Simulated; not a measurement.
# Rayleigh speed from elastic constants

A short materials screen. A thin piezoelectric film on a fast substrate raises the frequency that a given finger pitch reaches and keeps the wave at the surface.

The yardstick is Si. Isotropic (polycrystal) averages. Wavelength 2 μm (twice a pitch of 1.0 μm); target 3.5 GHz. All rows have a gap at this level.

Data:

Levels of theory: v_l, v_t: r²SCAN, elastic tensor, Hill average; density: r²SCAN, relaxed cell.

The figures follow from the printed values by these rules: ν = (v_l² − 2v_t²)/(2(v_l² − v_t²)); v_R ≈ v_t (0.87 + 1.12ν)/(1 + ν); f = v_R/wavelength; pitch = v_R/2f.

| crystal | v_l (km/s) | v_t (km/s) | density (g/cm³) | Poisson ratio | Rayleigh speed (km/s) | frequency (GHz) | pitch for the target (nm) |
|---|---|---|---|---|---|---|---|
| ZnInGaO4 (R3m) | 6.44 | 3.15 | 6.39 | 0.343 | 2.942 | 1.47 | 420 |
| β-Ga2O3 | 6.98 | 3.67 | 5.93 | 0.309 | 3.409 | 1.70 | 487 |
| α-quartz SiO2 | 6.07 | 4.09 | 2.64 | 0.084 | 3.638 | 1.82 | 520 |
| Si (diamond type), reference | 9.03 | 5.45 | 2.31 | 0.214 | 4.982 | 2.49 | 712 |
| BP (zinc blende) | 11.62 | 7.65 | 2.97 | 0.118 | 6.857 | 3.43 | 980 |

Runs started from generated or typed cells of the structure named: Si; BP. The ZnInGaO4 cell is an ordered model: Zn and Ga sit on separate sites, while in the real crystal they mix on shared ones. Spin–orbit coupling is left out unless named.

Worked example:

For α-quartz SiO2, step by step:

- ν = (6.07² − 2 × 4.09²)/(2 × (6.07² − 4.09²)) = 0.084
- v_R = 4.09 × (0.87 + 1.12 × 0.084)/(1 + 0.084) = 3.638 km/s
- f = 3.638/2 = 1.82 GHz
- pitch for the target: 500 × 3.638/3.5 = 520 nm

Result:

In order of Rayleigh speed, highest first: BP (6.857 ± 0.26), Si (4.982 ± 0.20), α-quartz SiO2 (3.638 ± 0.14), β-Ga2O3 (3.409 ± 0.14), ZnInGaO4 (2.942 ± 0.12). The ± follows from allowances picked for this note (v_l 3 %, v_t 3 %, 3 % for the model), carried to first order and added in quadrature; ≈ joins neighbours closer than their two ± added in quadrature. 1 of the 4 others clearly beat the reference on this figure.

Caveats:

Single-crystal speeds depend on cut and direction, and the film changes the speed. Where several phases of a formula are at hand, those over 0.1 eV/atom above the lowest were not drawn (by r²SCAN where it compared them, else by the largest value; a layered or molecular lowest phase counts only with a dispersion term); other phases could lie lower still. The rows are a sample of crystals with v_t over 3 km/s, picked without regard to agreement with measurement. Limits of the draw: gap over 0.3 eV, v_l over 1.45 v_t, v_t over 3 km/s; for moduli and speeds, an anisotropy index under 2.5, no crystals of weakly bound (van der Waals) layers; no unfamiliar magnets, and cubic perovskites only if shown or known to be stable. As a rule kept out of such tables: 4f compounds, open-shell compounds run without a Hubbard term, cells found unstable in the tests at hand, cells close to a higher symmetry, and runs set to a pressure or over 12 % in volume from the crystal's fullest run.
